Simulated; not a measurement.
Input and command of a calculation (plane waves; scalar-relativistic PAW potentials unless the input names others):

```yaml
crystal:
  lattice:
    - [-2.0576404267, 2.0576404267, 5.058358316]
    - [2.0576404267, -2.0576404267, 5.058358316]
    - [2.0576404267, 2.0576404267, -5.058358316]
  atoms:
    - { symbol: In, position: [0.5, 0.5, 0.0] }
    - { symbol: In, position: [0.25, 0.75, 0.5] }
    - { symbol: In, position: [0.75, 0.25, 0.5] }
    - { symbol: C, position: [0.0, 0.0, 0.0] }
basis:
  ecutwfc: 420
kpoints:
  mp_grid: { grid: [16, 16, 16] }
hamiltonian:
  xc: pbe
scf:
  occupations: { method: gaussian, width: 0.1 }
  max_iter: 100
output:
  forces: true
  eigenvalues: true
  stress: true
total_charge: -4
```

```bash
dft run input.yaml --threads 1 --pin off --max-ram 2560MiB --backend cpu --events-out ev --progress --plain --runs-dir out
```

Abridged log:
```
Basis set: ecut = 420 eV, 1677 PW (Γ), FFT grids on a1+a3, a2+a3, a3, exchange–correlation on 60×60×80 points (8 copies of the dense FFT grid, shifted against one another)
Bands: 29, of which v1, the nominal top of the filled ones, is band 24 counted from 1 (23 counted from 0)
Symmetry: 16 space group operations
k-points: 349 of 4096
SCF iter   1: F=—  HF=-17022.932430 eV  |F-HF|=—  |Δ(HF+E_count)|=         —  Δρ=2.86e-1  dr2=8.77e1  ethr=1.77e-3  ⟨swp⟩=7.5  Hψ=57174  notcnv=0
SCF iter   2: F=—  HF=-16999.139380 eV  |F-HF|=—  |Δ(HF+E_count)|=    2.38e1  Δρ=7.78e-2  dr2=8.12e0  ethr=1.77e-3  ⟨swp⟩=4.0  Hψ=33796  notcnv=0  defer=311
SCF iter   3: F=—  HF=-16996.653366 eV  |F-HF|=—  |Δ(HF+E_count)|=    2.49e0  Δρ=3.75e-2  dr2=1.60e0  ethr=1.77e-3  ⟨swp⟩=3.4  Hψ=24436  notcnv=0  defer=307
SCF iter   4: F=—  HF=-16996.107803 eV  |F-HF|=—  |Δ(HF+E_count)|=   5.46e-1  Δρ=7.96e-3  dr2=5.31e-2  ethr=1.77e-3  ⟨swp⟩=3.1  Hψ=23603  notcnv=0  defer=311
SCF iter   5: F=—  HF=-16996.100603 eV  |F-HF|=—  |Δ(HF+E_count)|=   7.20e-3  Δρ=1.93e-3  dr2=6.36e-3  ethr=1.13e-4  ⟨swp⟩=2.5  Hψ=18111  notcnv=0  defer=311
SCF iter   6: F=—  HF=-16996.099855 eV  |F-HF|=—  |Δ(HF+E_count)|=   7.48e-4  Δρ=6.64e-4  dr2=3.97e-4  ethr=1.35e-5  ⟨swp⟩=2.4  Hψ=15130  notcnv=0  defer=311
SCF iter   7: F=—  HF=-16996.099816 eV  |F-HF|=—  |Δ(HF+E_count)|=   3.88e-5  Δρ=1.80e-4  dr2=4.49e-5  ethr=8.45e-7  ⟨swp⟩=2.0  Hψ=16047  notcnv=0  defer=311
SCF iter   8: F=—  HF=-16996.099803 eV  |F-HF|=—  |Δ(HF+E_count)|=   1.33e-5  Δρ=6.18e-5  dr2=4.95e-6  ethr=9.55e-8  ⟨swp⟩=2.1  Hψ=15728  notcnv=0  defer=311
SCF iter   9: F=—  HF=-16996.099802 eV  |F-HF|=—  |Δ(HF+E_count)|=   9.79e-7  Δρ=1.25e-5  dr2=1.30e-7  ethr=1.05e-8  ⟨swp⟩=2.7  Hψ=17895  notcnv=0  defer=311
SCF iter  10: F=-16996.099802 eV  HF=-16996.099802 eV  |F-HF|=1.49e-8  |Δ(HF+E_count)|=   1.29e-8  Δρ=3.60e-6  dr2=2.04e-8  ethr=2.13e-10  ⟨swp⟩=9.9  Hψ=46945  notcnv=0
SCF 1 converged in 10 iterations: F = -16996.099802 eV  dr2 = 2.04e-8
SCF converged after 10 iterations
Free energy (F): -16996.099802 eV
Harris-Foulkes:  -16996.099802 eV  (|F-HF|=1.49e-8)
Internal energy: -16996.089004 eV  (E = F + TS)
E sigma→0 (E₀):  -16996.094403 eV
Entropy (-TS):   -0.010798 eV (-2.699 meV/atom)
Fermi energy:    11.637286 eV
--- Forces (eV/Å), atoms counted from 1 ---
  atom   1  In     0.00000000     0.00000000     0.00000000
  atom   2  In     0.00000000     0.00000000     0.00000000
  atom   3  In     0.00000000     0.00000000     0.00000000
  atom   4  C      0.00000000     0.00000000     0.00000000
--- Stress (GPa, compression-positive) ---
       -5.347704       0.000000       0.000000
        0.000000      -5.347704       0.000000
        0.000000       0.000000      -4.668166
  P = ⅓ Tr σ = -5.1212 GPa (-51.212 kbar)
```

**Question.** Find the fault.

**Answer.** The fault is a net charge on a solid that should be neutral, 4 electrons a cell too many, offset by a uniform background, so that energy and pressure hang on that convention (total_charge: not typed → -4, the first being the value of the sound run). Setting it back cures it. The run converged all the same, with a total energy on another zero, pressure -5.12 GPa (with the neutralising background of the charged cell), largest force 0.000 eV/Å, no gap on the mesh, so convergence alone doesn't show that an input is right. A reference run on usual settings, whose relaxation ended at this geometry, converged, and the end of its own relaxation has pressure 0.04 GPa, largest force 0.000 eV/Å, no gap on the mesh.

It took 2 min on 1 thread of AMD EPYC (Zen 3) (shared host), peak memory 0.84 GiB.